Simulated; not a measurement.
Input, command and steps of a relaxation.

```yaml
crystal:
  lattice:
    - [3.8802871837, 0.0, -3.9007468912]
    - [3.8802871837, 0.0, 3.9007468912]
    - [-1.9401435919, -5.9695977145, 0.0]
  atoms:
    - { symbol: Ti, position: [0.3275229837, 0.3275229837, 0.310091935] }
    - { symbol: V, position: [0.8275229837, 0.8275229837, 0.310091935], spin: 0.5 }
    - { symbol: Ti, position: [0.1724770163, 0.1724770163, 0.689908065] }
    - { symbol: V, position: [0.6724770163, 0.6724770163, 0.689908065], spin: 0.5 }
    - { symbol: Al, position: [0.0, 0.0, 0.0] }
    - { symbol: Al, position: [0.5, 0.5, 0.0] }
    - { symbol: Al, position: [0.1631666726, 0.6631666726, 0.6526666904] }
    - { symbol: Al, position: [0.6631666726, 0.1631666726, 0.6526666904] }
    - { symbol: Al, position: [0.8368333274, 0.3368333274, 0.3473333096] }
    - { symbol: Al, position: [0.3368333274, 0.8368333274, 0.3473333096] }
    - { symbol: Al, position: [1.0, 0.5, 0.0] }
    - { symbol: Al, position: [0.5, 0.0, 0.0] }
basis:
  ecutwfc: 500
kpoints:
  mp_grid: { grid: [8, 8, 6] }
hamiltonian:
  xc: r2scan
scf:
  occupations: { method: gaussian, width: 0.1 }
output:
  forces: true
  stress: true
  eigenvalues: true
  populations: true
  write_density: true
  write_potential: true
  elf: true
  volumetric_format: npy
magnetization:
  spin_polarized: true
relax:
  adjacent_minimum: "off"
  f_tol: 0.015
  max_steps: 60
  cell: { stress_tol: 0.15 }
```

```bash
dft run input.yaml --threads 2 --pin off --max-ram 5120MiB --backend cpu --events-out ev --progress --plain --runs-dir out
```

Theory: DFT r2SCAN, scalar-relativistic, plane waves, PAW.

Of 5 frames 4 are shown, positions in Å and forces in eV/Å; the SCF threshold varies from step to step. Steps run on the plane waves of an earlier cell, with a Pulay correction in the pressure. The basis is chosen afresh for the last frame, the zero of the energies, and at times for earlier ones too; energy and pressure can step there, also at an unchanged geometry. Where two frames share a geometry here, they differ by under 2 meV/atom and 0.3 GPa.

```xyz
12
Lattice="3.8803 0.0000 -3.9007 3.8803 0.0000 3.9007 -1.9401 -5.9696 0.0000" Properties=species:S:1:pos:R:3:forces:R:3 pbc="T T T" step=1 free_energy_over_end_meV_per_atom=3.06 pressure_GPa=-0.05
Ti    1.9401   -1.8511    0.0000    0.0583   -0.3229    0.0000
V     5.8204   -1.8511    0.0000    0.0747    0.2736    0.0000
Ti    0.0000   -4.1185    0.0000   -0.0583    0.3229    0.0000
V     3.8803   -4.1185    0.0000   -0.0747   -0.2736    0.0000
Al    0.0000    0.0000    0.0000   -0.3812    0.0148    0.0000
Al    3.8803    0.0000    0.0000    0.3812   -0.0148    0.0000
Al    1.9401   -3.8962    1.9504   -0.0310    0.0024    0.1047
Al    1.9401   -3.8962   -1.9504   -0.0310    0.0024   -0.1047
Al    3.8803   -2.0734   -1.9504    0.0310   -0.0024    0.1047
Al    3.8803   -2.0734    1.9504    0.0310   -0.0024   -0.1047
Al    5.8204    0.0000   -1.9504    0.0000    0.0000    0.4373
Al    1.9401    0.0000   -1.9504    0.0000    0.0000   -0.4373
12
Lattice="3.8715 0.0078 -3.9071 3.8715 0.0078 3.9071 -1.9478 -5.9714 0.0000" Properties=species:S:1:pos:R:3:forces:R:3 pbc="T T T" step=2 free_energy_over_end_meV_per_atom=0.26 pressure_GPa=0.06
Ti    1.9349   -1.8800    0.0000   -0.0579    0.1555    0.0000
V     5.8256   -1.8128    0.0000   -0.0055   -0.0677    0.0000
Ti   -0.0112   -4.0835    0.0000    0.0579   -0.1555    0.0000
V     3.8411   -4.1350    0.0000    0.0055    0.0677    0.0000
Al   -0.0176    0.0016    0.0000    0.0651    0.0039    0.0000
Al    3.8891    0.0062    0.0000   -0.0651   -0.0039    0.0000
Al    1.9224   -3.8915    1.9783   -0.0225   -0.0132   -0.0220
Al    1.9224   -3.8915   -1.9783   -0.0225   -0.0132    0.0220
Al    3.8728   -2.0642   -1.9289    0.0225    0.0132   -0.0220
Al    3.8728   -2.0642    1.9289    0.0225    0.0132    0.0220
Al    5.8072    0.0118   -1.9261    0.0000    0.0000   -0.0771
Al    1.9357    0.0039   -1.9811    0.0000    0.0000    0.0771
12
Lattice="3.8773 0.0080 -3.9072 3.8773 0.0080 3.9072 -1.9509 -5.9670 0.0000" Properties=species:S:1:pos:R:3:forces:R:3 pbc="T T T" step=3 free_energy_over_end_meV_per_atom=0.01 pressure_GPa=-0.04
Ti    1.9339   -1.8645    0.0000   -0.0042   -0.0172    0.0000
V     5.8338   -1.8190    0.0000   -0.0082    0.0181    0.0000
Ti   -0.0075   -4.0945    0.0000    0.0042    0.0172    0.0000
V     3.8470   -4.1240    0.0000    0.0082   -0.0181    0.0000
Al   -0.0184    0.0040    0.0000    0.0161   -0.0060    0.0000
Al    3.8957    0.0040    0.0000   -0.0161    0.0060    0.0000
Al    1.9245   -3.8891    1.9747    0.0003    0.0075   -0.0037
Al    1.9245   -3.8891   -1.9747    0.0003    0.0075    0.0037
Al    3.8791   -2.0619   -1.9325   -0.0003   -0.0075   -0.0037
Al    3.8791   -2.0619    1.9325   -0.0003   -0.0075    0.0037
Al    5.8159    0.0120   -1.9272    0.0000    0.0000   -0.0149
Al    1.9386    0.0040   -1.9800    0.0000    0.0000    0.0149
12
Lattice="3.8767 0.0076 -3.9064 3.8767 0.0076 3.9064 -1.9501 -5.9675 0.0000" Properties=species:S:1:pos:R:3:forces:R:3 pbc="T T T" step=5 free_energy_over_end_meV_per_atom=0.00 pressure_GPa=-0.01
Ti    1.9336   -1.8668    0.0000    0.0007    0.0016    0.0000
V     5.8317   -1.8172    0.0000    0.0010   -0.0003    0.0000
Ti   -0.0070   -4.0931    0.0000   -0.0007   -0.0016    0.0000
V     3.8482   -4.1274    0.0000   -0.0010    0.0003    0.0000
Al   -0.0163    0.0033    0.0000   -0.0062   -0.0002    0.0000
Al    3.8929    0.0044    0.0000    0.0062    0.0002    0.0000
Al    1.9248   -3.8891    1.9741   -0.0005    0.0004    0.0015
Al    1.9248   -3.8891   -1.9741   -0.0005    0.0004   -0.0015
Al    3.8785   -2.0631   -1.9324    0.0005   -0.0004    0.0015
Al    3.8785   -2.0631    1.9324    0.0005   -0.0004   -0.0015
Al    5.8150    0.0115   -1.9289    0.0000    0.0000    0.0072
Al    1.9383    0.0038   -1.9775    0.0000    0.0000   -0.0072
```

It took 5.7 min on 2 threads of Oxide Virtual Turin-like Processor (Zen 5), on a shared host, peak memory 2.3 GiB.

The state reached may not be the lowest one.